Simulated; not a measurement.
### Question
Name crystals whose computed values (DFT-PBEsol with PAW potentials) fall in these windows: B₀ by P(V) fit (GPa) 320 to 430; highest Γ mode, no LO–TO term (cm⁻¹) 170 to 210.

### Answer


```json
[
 {"crystal": "MoN, rock salt", "B₀ by P(V) fit (GPa)": "359", "highest Γ mode, no LO–TO term (cm⁻¹)": "192"}
]
```
Others may fit too.

Standing as an ambient phase not checked: MoN, rock salt. Began spin-polarised and lost the moments: MoN, rock salt. Unstable at this level: MoN, rock salt. The cell was relaxed under the symmetry of its start. Spin–orbit coupling is left out wherever it is not named.

Potentials: the earlier of the program's two PAW sets. The files were generated under PBE; for other functionals the program regenerates the frozen cores, and for LDA and PBEsol the local potential too.
